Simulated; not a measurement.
Ac3Si in the antiAuCu3 structure

Level of theory: DFT, PBEsol, scalar-relativistic, no spin polarisation; plane waves to 600 eV with PAW datasets, 6×6×6 k-mesh, Gaussian smearing of 0.05 eV. The datasets are the program's generated set soft_2.

```yaml
crystal:
  lattice:
    - [5.05720, 0.00000, 0.00000]
    - [0.00000, 5.05720, 0.00000]
    - [0.00000, 0.00000, 5.05720]
  atoms:
    - { symbol: Ac, position: [0.00000, 0.50000, 0.50000] }
    - { symbol: Ac, position: [0.50000, 0.50000, 0.00000] }
    - { symbol: Ac, position: [0.50000, 0.00000, 0.50000] }
    - { symbol: Si, position: [0.00000, 0.00000, 0.00000] }
```

This is a trial structure made by placing the elements on a prototype's sites, so it needn't be the stable form.

The cell is relaxed to zero pressure at this level.

The cell has space group Pm-3m (read at 0.01 Å). In it the stress is 0.06, 0.06, 0.06, 0.00, 0.00, 0.00 GPa and the largest force component 0.000 eV/Å. Each change below starts from this cell, without further relaxation. Stress is in GPa, positive in compression, in the order xx, yy, zz, yz, xz, xy; energies are counted from the cell above and are free energies with the smearing's entropy, which match forces and stress in a metal.

Question: What happens when atom 3 (Ac) is moved by 0.20 Å along z?

Answer: The energy changes by 62.3 meV per cell, and the force on it along the shift is -0.632 eV/Å (−F/u = 3.16 eV/Å²). Stress: 0.22, 0.24, 0.34, 0.00, 0.00, 0.00.
```tsv
atom	Fx (eV/Å)	Fy	Fz
Ac1	0.000	0.000	0.008
Ac2	0.000	0.000	0.593
Ac3	0.000	0.000	-0.632
Si4	0.000	0.000	0.031
```
In a harmonic crystal the energy would rise by −½F·u = ½ × 3.16 × 0.20² eV = 63.2 meV, which matches.

Question: A single strain component, atoms carried along, gave the stress 0.40, 0.78, 0.40, 0.00, 0.00, 0.00. Which component, and about how large?

Answer: An engineering strain of -1 % in yy; the energy changes by 3.3 meV per cell.

For elements this heavy, spin–orbit coupling would shift levels and gaps; it isn't included here. The cell is a metal with an odd number of electrons, and spin polarisation wasn't tried.

Cost: 3 timed runs behind this (PBEsol single point; inputs of 4 atoms) needed 8.1 to 18 s of wall time each, on 4 threads (processor not recorded). The program was a development build.
